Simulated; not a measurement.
Te$_{2}$Pd:
```
Te2Pd
1.0
    4.10352     0.00000     0.00000
   -2.05176     3.55375     0.00000
    0.00000     0.00000     5.20225
Te Pd
2 1
Direct
  0.33333   0.66667   0.26271
  0.66667   0.33333   0.73729
  0.00000   0.00000   0.00000
```

Relaxed with PBE. Special points in fractions of this cell's reciprocal vectors: Γ (0.000, 0.000, 0.000); M (0.500, 0.000, 0.000); K (0.333, 0.333, 0.000); A (0.000, 0.000, 0.500); L (0.500, 0.000, 0.500); H (0.333, 0.333, 0.500).

Problem. List the band energies nearest the Fermi level at these points for plane-wave PAW PBE.

Solution. In eV from the Fermi level; about four levels below and three above (degenerate sets whole), none deeper than 8.9 eV; points with the same levels are listed once.

```tsv
k	below	above
Γ	-3.23 -3.23 -2.24 -0.10 -0.10	0.64 0.64 1.76
M	-2.97 -2.96 -2.77 -2.32	0.05 2.21 3.95
K	-1.57 -1.57 -1.41 -0.42 -0.42	3.73 6.75 7.56 7.56
A	-1.86 -0.96 -0.89 -0.89	1.77 1.77 4.67
L	-2.99 -2.73 -1.80 -0.33	0.16 1.21 4.83
H	-3.51 -3.51 -3.03 -2.46 -2.46	2.34 2.34 7.01
```

Space group P-3m1. The workflow started from a Materials Project entry (that database holds measured and hypothetical structures alike); the Crystallography Open Database files this formula in space group No. 164, but the cells were not matched. Whether it is the stable phase at ambient conditions was not checked. Symmetry was held in the PBE relaxation; its stability against distortions is not shown here. No spin polarisation was allowed. Scalar-relativistic: spin–orbit coupling is off unless named, which matters more the heavier the elements.

Potentials: the earlier of the program's two PAW sets.
